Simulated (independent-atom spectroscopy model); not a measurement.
**X-ray reflectivity of VO₂ / MgO / Si**

Calculated: specular X-ray reflectivity by Parratt recursion with Névot-Croce roughness and Henke factors; no beam divergence or background; θ is the grazing angle of incidence, not 2θ. Photon energy 17479.3 eV; layers from the top.

```
layer  density (g/cm³)  thickness (nm)  roughness of its top (nm)
  VO₂             3.99              44                       0.17
  MgO             3.33             6.8                       0.93
   Si             2.33       substrate                        0.8
```

```
θ (°)  log₁₀ R
 0.06    -0.01
 0.07    -0.01
 0.08    -0.01
 0.09    -0.01
  0.1    -0.01
 0.11    -0.02
 0.12    -0.03
 0.13    -0.11
 0.14    -0.64
 0.15    -0.99
 0.16    -1.13
 0.17    -1.28
 0.18    -1.56
 0.19    -1.53
  0.2    -1.81
 0.21    -1.86
 0.22    -1.81
 0.23    -2.14
 0.24    -2.24
 0.25    -2.04
 0.26    -2.22
 0.27    -2.65
 0.28    -2.39
 0.29    -2.29
  0.3    -2.62
 0.31    -2.91
 0.32    -2.58
 0.33    -2.57
 0.34    -2.93
 0.35    -3.06
 0.36    -2.79
 0.37    -2.85
 0.38    -3.16
 0.39    -3.18
  0.4    -3.02
 0.41    -3.11
 0.42    -3.32
 0.43    -3.29
 0.44    -3.23
 0.45    -3.35
 0.46    -3.46
 0.47    -3.39
 0.48    -3.41
 0.49    -3.56
  0.5    -3.60
 0.51    -3.50
 0.52    -3.56
 0.53    -3.75
 0.54    -3.74
 0.55    -3.63
```

The reflectivity stays below one half from 0.14° on. Away from its ends the grid shows 11 minima deeper than 0.02 in log₁₀ R, and log₁₀ R is -3.6 at 0.55°.
